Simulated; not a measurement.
# K2TlAgF6: kick along a soft mode, then relaxed

These are results of an electronic-structure code, DFT PBE, scalar-relativistic, plane waves, PAW, not measurements. Settings: plane waves to 420 eV, k-mesh 6×6×6 (Γ-centred), Gaussian smearing 0.05 eV. Spin–orbit coupling is left out, which can shift energies with elements as heavy as these. No spin polarisation. Energies are free energies at this smearing, counted from the undisturbed cell; pressure is positive in compression.

The undisturbed cell (relaxed at this level; it needn't be the usual structure):

```
K Tl Ag F
1.0
     0.00000    4.57134    4.57134
     4.57134    0.00000    4.57134
     4.57134    4.57134    0.00000
K Tl Ag F
2 1 1 6
Direct
  0.75000 0.75000 0.75000
  0.25000 0.25000 0.25000
  0.00000 0.00000 0.00000
  0.50000 0.50000 0.50000
  0.75872 0.24128 0.24128
  0.24128 0.24128 0.75872
  0.24128 0.75872 0.75872
  0.24128 0.75872 0.24128
  0.75872 0.24128 0.75872
  0.75872 0.75872 0.24128
```

The atoms are moved along a zone-centre mode of 95i cm⁻¹ (Å):

| atom | ux | uy | uz |
| --- | --- | --- | --- |
| K1 | 0.000 | 0.000 | 0.000 |
| K2 | 0.000 | 0.000 | 0.000 |
| Tl3 | 0.000 | 0.000 | 0.000 |
| Ag4 | 0.000 | 0.000 | 0.000 |
| F5 | 0.000 | 0.000 | -0.150 |
| F6 | 0.150 | 0.000 | 0.000 |
| F7 | 0.000 | 0.000 | 0.150 |
| F8 | 0.000 | 0.000 | 0.000 |
| F9 | 0.000 | 0.000 | 0.000 |
| F10 | -0.150 | 0.000 | 0.000 |

Cell and atoms are then relaxed.

Question: Does the relaxation return to the undisturbed structure?

Answer: No. It ends 27.6 meV/atom below it. The final space group reads I4/m (tolerance 0.01 Å) and the volume changes by -3.91 %.

Final structure:

```
CELL_PARAMETERS angstrom
0.00000 4.59490 4.46947
4.46947 0.00000 4.46947
4.46947 4.59490 0.00000
ATOMIC_POSITIONS crystal
K 0.75000 0.75000 0.75000
K 0.25000 0.25000 0.25000
Tl 0.00000 0.00000 0.00000
Ag 0.50000 0.50000 0.50000
F 0.68995 0.16267 0.31005
F 0.16267 0.31005 0.83733
F 0.31005 0.83733 0.68995
F 0.24080 0.75920 0.24080
F 0.75920 0.24080 0.75920
F 0.83733 0.68995 0.16267
```

The relaxation, step by step (energy from the first step; small jumps at an unchanged geometry come where the plane waves are selected anew for the new cell):

```csv
step,ΔE (meV/atom),largest force component (eV/Å),pressure (GPa)
1,0.0,0.088,-0.16
2,-2.5,0.116,-0.01
3,-14.4,0.157,0.16
4,-24.1,0.124,-0.23
5,-24.6,0.120,0.43
6,-25.8,0.052,0.01
7,-26.1,0.007,0.02
8,-24.9,0.007,-0.13
9,-25.1,0.005,0.00
10,-24.9,0.005,-0.01
```

Cost: 1 run of about 3.8 core-minutes, on Arm Neoverse V2 (shared hosts).